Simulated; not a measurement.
An input for a plane-wave PAW code:

```yaml
crystal:
  lattice:
    - [4.3718169008, 0.0, 0.0]
    - [0.0, 4.3718169008, -0.043718169]
    - [0.0, -0.043718169, 4.3718169008]
  atoms:
    - { symbol: Ra, position: [0.0, 0.0, 0.0] }
    - { symbol: Sn, position: [0.5, 0.5, 0.5] }
basis:
  ecutwfc: 600
  ecutrho_ratio: 5
kpoints:
  mp_grid: { grid: [8, 8, 8] }
hamiltonian:
  xc: pbe
scf:
  occupations: { method: gaussian, width: 0.05 }
output:
  forces: true
  stress: true
  eigenvalues: true
```

The cell came from substitution into a structure type; no database entry of this phase was matched, which doesn't show that none exists.

What the program printed, in part:

```
Pseudopotentials: kind: paw
Pseudopotential: Ra, paw, valence charge 20, recommended cutoff 540 eV (normal), Ra.paw
Pseudopotential: Sn, paw, valence charge 14, recommended cutoff 420 eV (normal), Sn.paw
Crystal: 2 atoms, lattice volume = 83.549 Å³
Basis set: ecut = 600 eV, 2813 PW (Γ), exchange–correlation on 80×80×80 points (8 copies of the dense FFT grid, shifted against one another)
Bands: 21, of which v1, the nominal top of the filled ones, is band 17 counted from 1 (16 counted from 0)
Symmetry: 8 space group operations
Space group: Cmmm (ITA 65), of the structure as read, at distance tolerance 4.4e-5 Å
k-points: 105 of 512
Initial density: superposition of atomic densities (chi_scale 0.1, normalization cell, long waves kept (reshape's long-wave potential 0.00 eV rms))
Initial wavefunctions: pseudopotential atomic-orbital guess
Functional: x = pbe(κ = 0.804, μ = 0.21951), c = pbe(β = 0.06672)
```

SCF trace (energy estimate counted from the last row):
```tsv
iteration	ΔE (eV)	density residual (eV)
1	-1.209	2.91e0
2	-0.399	9.80e-1
3	-0.029	8.41e-2
4	5.4e-04	2.22e-3
5	4.2e-05	2.08e-4
6	-8.0e-06	7.81e-6
7	0.000	2.03e-7
8	0.000	4.68e-9
```

```
SCF 1 converged in 8 iterations: F = -21383.181003 eV  dr2 = 4.68e-9
SCF converged after 8 iterations
Free energy (F): -21383.181003 eV
E sigma→0 (E₀):  -21383.180319 eV
Entropy (-TS):   -0.001368 eV (-0.684 meV/atom)
Fermi energy:    9.481436 eV
--- Forces (eV/Å), atoms counted from 1 ---
  atom   1  Ra     0.00000000     0.00000000     0.00000000
  atom   2  Sn     0.00000000     0.00000000     0.00000000
--- Stress (GPa, compression-positive) ---
        0.010559       0.000000       0.000000
        0.000000       0.018804       0.443303
        0.000000       0.443303       0.018804
  P = ⅓ Tr σ = 0.0161 GPa (0.161 kbar)
```

In short (PBE): pressure 0.0 GPa, gap on the mesh zero (metallic).

Total energies depend on the potentials used, so only differences within one code and one set of settings carry meaning.

These numbers lack spin–orbit coupling.

Run times: of two timed runs behind this (PBE single point; inputs of 2 atoms), the shorter took 12 s of wall time and the longer 17 s, on 2 threads (processor not recorded). The program was a development build.
